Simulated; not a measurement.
Here is the system:

Nb$_{3}$Sn:
```cif
data_Nb3Sn
_chemical_formula_sum 'Sn1 Nb3'
_space_group_name_H-M_alt 'P 1'
_space_group_IT_number 1
_cell_length_a 4.69020
_cell_length_b 4.69020
_cell_length_c 4.69020
_cell_angle_alpha 60.000
_cell_angle_beta 60.000
_cell_angle_gamma 60.000
loop_
_space_group_symop_operation_xyz
  'x, y, z'
loop_
_atom_site_label
_atom_site_type_symbol
_atom_site_fract_x
_atom_site_fract_y
_atom_site_fract_z
_atom_site_occupancy
Sn1 Sn 0.00000 0.00000 0.00000 1
Nb1 Nb 0.50000 0.50000 0.50000 1
Nb2 Nb 0.25000 0.25000 0.25000 1
Nb3 Nb 0.75000 0.75000 0.75000 1
```

This is the PBEsol-relaxed structure.

Problem. All from PBEsol in a plane-wave PAW code, unless another level is named. Predict the highest zone-centre frequency.

Solution. 227 cm⁻¹.

Problem. What about the bulk modulus (Birch–Murnaghan fit)?

Solution. 175 GPa.

Space group Fm-3m. A made-up cell: these elements were put on the sites of a structure type; neither database checked (COD, Materials Project) lists it. It is not the phase usual at ambient conditions (space group No. 223). Symmetry was held in the PBEsol relaxation. At this level the phase is mechanically unstable. No spin polarisation was allowed. As this level gives no gap, phonon frequencies hold no LO–TO term and depend on the k-mesh and smearing (Fermi–Dirac, 0.1 eV here). Scalar-relativistic: spin–orbit coupling is off unless named, which matters more the heavier the elements.

Potentials: the earlier of the program's two PAW sets. The files were generated under PBE; for other functionals the program regenerates the frozen cores, and for LDA and PBEsol the local potential too.
